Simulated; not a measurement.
HgTe:
```cif
data_Hg3Te3
_chemical_formula_sum 'Hg3 Te3'
_space_group_name_H-M_alt 'P 1'
_space_group_IT_number 1
_cell_length_a 4.74021
_cell_length_b 4.74021
_cell_length_c 10.40288
_cell_angle_alpha 90.000
_cell_angle_beta 90.000
_cell_angle_gamma 120.000
loop_
_space_group_symop_operation_xyz
  'x, y, z'
loop_
_atom_site_label
_atom_site_type_symbol
_atom_site_fract_x
_atom_site_fract_y
_atom_site_fract_z
_atom_site_occupancy
Hg1 Hg 0.68470 0.68470 0.00000 1
Hg2 Hg 0.31530 0.00000 0.66667 1
Hg3 Hg 0.00000 0.31530 0.33333 1
Te1 Te 0.51165 0.51165 0.50000 1
Te2 Te 0.48835 0.00000 0.16667 1
Te3 Te 0.00000 0.48835 0.83333 1
```

Relaxed with PBE. PBE (plane waves, PAW) gives a gap of 0.63 eV.

### Question
What gap does HSE06 give on the same cell (PAW)?

### Answer
1.15 eV, 0.52 eV more. The hybrid was solved on a coarser mesh and at special points; its gap is the smallest among all of these.

```
k  v1 PBE  c1 PBE  v1 HSE06  c1 HSE06
-  ------  ------  --------  --------
Γ   -0.13    0.63     -0.14      1.15
A    0.00    1.43       ___       ___
K   -0.90    0.95       ___       ___
H   -0.81    1.81       ___       ___
M   -0.81    0.89     -0.87      1.51
L   -0.69    1.06       ___       ___
```

### Question
Top valence (v1) and lowest conduction level (c1) in eV from each method's valence maximum (which need not be a listed point): supply the withheld HSE06 values.

### Answer

- A, v1 HSE06: 0.00
- A, c1 HSE06: 2.11
- K, v1 HSE06: -0.94
- K, c1 HSE06: 1.63
- L, v1 HSE06: -0.71
- L, c1 HSE06: 1.68
- H, v1 HSE06: -0.81
- H, c1 HSE06: 2.48

Cost on shared cores: the PBE run (SCF on a 7×7×3 mesh, then bands and DOS) about 3 core-minutes (a rough figure), the HSE06 run (SCF on 4×4×2, then a few points) around 7 core-minutes (rough); the tasks are unlike.

Space group P3_221. The workflow started from a Materials Project entry (that database holds measured and hypothetical structures alike); the Crystallography Open Database copy checked does not list it. It is not the phase usual at ambient conditions (space group No. 216). Symmetry was held in the PBE relaxation; of distortions, only those at the zone centre were tested. Spin–orbit coupling is left out wherever it is not named.

Potentials: the later of the program's two PAW sets.
